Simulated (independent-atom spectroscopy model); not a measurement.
# X-ray reflectivity of IrO₂ / SrTiO₃ / CoSi₂ / SiC

Simulated: specular X-ray reflectivity by Parratt recursion with Névot-Croce roughness and Henke factors; no beam divergence or background; θ is the grazing angle of incidence, not 2θ. Photon energy 6930.3 eV; layers from the top.

```csv
layer,density (g/cm³),thickness (nm),roughness of its top (nm)
IrO₂,10.56,47.8,0.64
SrTiO₃,4.55,3.15,0.58
CoSi₂,4.55,11.3,0.66
SiC,3.21,substrate,0.7
```

| θ (°) | log₁₀ R |
| --- | --- |
| 0.07 | -0.01 |
| 0.09 | -0.02 |
| 0.11 | -0.02 |
| 0.13 | -0.02 |
| 0.15 | -0.03 |
| 0.17 | -0.03 |
| 0.19 | -0.04 |
| 0.21 | -0.04 |
| 0.23 | -0.05 |
| 0.25 | -0.05 |
| 0.27 | -0.06 |
| 0.29 | -0.06 |
| 0.31 | -0.07 |
| 0.33 | -0.08 |
| 0.35 | -0.09 |
| 0.37 | -0.10 |
| 0.39 | -0.11 |
| 0.41 | -0.13 |
| 0.43 | -0.16 |
| 0.45 | -0.20 |
| 0.47 | -0.26 |
| 0.49 | -0.40 |
| 0.51 | -0.57 |
| 0.53 | -0.78 |
| 0.55 | -0.87 |
| 0.57 | -1.04 |
| 0.59 | -1.20 |
| 0.61 | -1.20 |
| 0.63 | -1.33 |
| 0.65 | -1.55 |
| 0.67 | -1.52 |
| 0.69 | -1.50 |
| 0.71 | -1.70 |
| 0.73 | -1.94 |
| 0.75 | -1.78 |
| 0.77 | -1.73 |
| 0.79 | -2.00 |
| 0.81 | -2.26 |
| 0.83 | -2.04 |
| 0.85 | -1.97 |
| 0.87 | -2.18 |
| 0.89 | -2.47 |
| 0.91 | -2.39 |
| 0.93 | -2.25 |
| 0.95 | -2.29 |
| 0.97 | -2.52 |
| 0.99 | -2.76 |
| 1.01 | -2.61 |
| 1.03 | -2.44 |
| 1.05 | -2.52 |
| 1.07 | -2.88 |
| 1.09 | -3.07 |
| 1.11 | -2.72 |
| 1.13 | -2.62 |
| 1.15 | -2.83 |
| 1.17 | -3.26 |
| 1.19 | -3.16 |
| 1.21 | -2.90 |
| 1.23 | -2.89 |
| 1.25 | -3.11 |

The reflectivity stays below one half from 0.49° on. Away from its ends the grid shows 7 minima deeper than 0.02 in log₁₀ R, and log₁₀ R is -3.1 at 1.25°.
